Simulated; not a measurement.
ZrSiO$_{4}$:
```
CELL_PARAMETERS angstrom
     -3.30797     3.30797     2.98854
      3.30797    -3.30797     2.98854
      3.30797     3.30797    -2.98854
ATOMIC_POSITIONS crystal
  Zr 0.00000 0.00000 0.00000
  Zr 0.75000 0.25000 0.50000
  Si 0.50000 0.50000 0.00000
  Si 0.25000 0.75000 0.50000
  O  0.13461 0.31898 0.81563
  O  0.06898 0.75335 0.68437
  O  0.50335 0.31898 0.18437
  O  0.06898 0.38461 0.31563
  O  0.61539 0.93102 0.68437
  O  0.68102 0.86539 0.18437
  O  0.24665 0.93102 0.31563
  O  0.68102 0.49665 0.81563
```

Relaxed with PBEsol. Special points in fractions of this cell's reciprocal vectors: Γ (0.000, 0.000, 0.000); X (0.000, 0.000, 0.500); M (-0.500, 0.500, 0.500); Z (0.454, 0.454, -0.454); Z0 (-0.454, 0.546, 0.454); P (0.250, 0.250, 0.250); N (0.000, 0.500, 0.000).

List the band energies nearest the valence-band maximum at these points for PBEsol (plane waves, PAW).

In eV from the valence-band maximum; about four levels below and three above (degenerate sets whole), none deeper than 8.9 eV; points with the same levels are listed once.

```tsv
k	below	above
Γ	-0.56 -0.54 -0.54 0.00	4.95 5.36 5.41 5.41
X	-0.94 -0.94 -0.62 -0.62	4.75 4.75 5.77 5.77
M	-1.11 -1.11 -0.77 -0.77	5.50 5.50 5.85 5.85
Z	-1.03 -1.03 -0.73 -0.73	5.40 5.58 5.77
P	-1.12 -1.12 -0.49 -0.49	4.73 4.73 6.00 6.00
N	-0.97 -0.84 -0.26 -0.18	4.90 5.13 5.83
```

Space group I4_1/amd. The cell was relaxed with PBEsol under the symmetry of its start. No spin polarisation was allowed. Spin–orbit coupling is left out wherever it is not named.

Potentials: the later of the program's two PAW sets.
